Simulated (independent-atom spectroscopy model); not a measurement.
# X-ray reflectivity of V / GaN

Simulated: specular X-ray reflectivity by Parratt recursion with Névot-Croce roughness and Henke factors; no beam divergence or background; θ is the grazing angle of incidence, not 2θ. Photon energy 17479.3 eV; layers from the top.

| layer | density (g/cm³) | thickness (nm) | roughness of its top (nm) |
| --- | --- | --- | --- |
| V | 5.82 | 1.62 | 0.21 |
| GaN | 6.15 | substrate | 0.54 |

```
θ (°)  log₁₀ R
  0.1    -0.02
 0.15    -0.10
  0.2    -1.24
 0.25    -1.81
  0.3    -2.21
 0.35    -2.54
  0.4    -2.81
 0.45    -3.05
  0.5    -3.27
 0.55    -3.46
  0.6    -3.63
 0.65    -3.79
  0.7    -3.93
 0.75    -4.06
  0.8    -4.19
 0.85    -4.30
  0.9    -4.41
 0.95    -4.52
    1    -4.62
 1.05    -4.72
  1.1    -4.82
 1.15    -4.92
  1.2    -5.02
 1.25    -5.11
  1.3    -5.20
 1.35    -5.29
  1.4    -5.38
 1.45    -5.47
  1.5    -5.56
 1.55    -5.64
  1.6    -5.73
 1.65    -5.81
  1.7    -5.90
 1.75    -5.98
  1.8    -6.06
 1.85    -6.14
  1.9    -6.22
 1.95    -6.30
    2    -6.38
 2.05    -6.46
```

The reflectivity stays below one half from 0.2° on. Away from its ends the grid shows no minima deeper than 0.02 in log₁₀ R, and log₁₀ R is -6.5 at 2.05°.
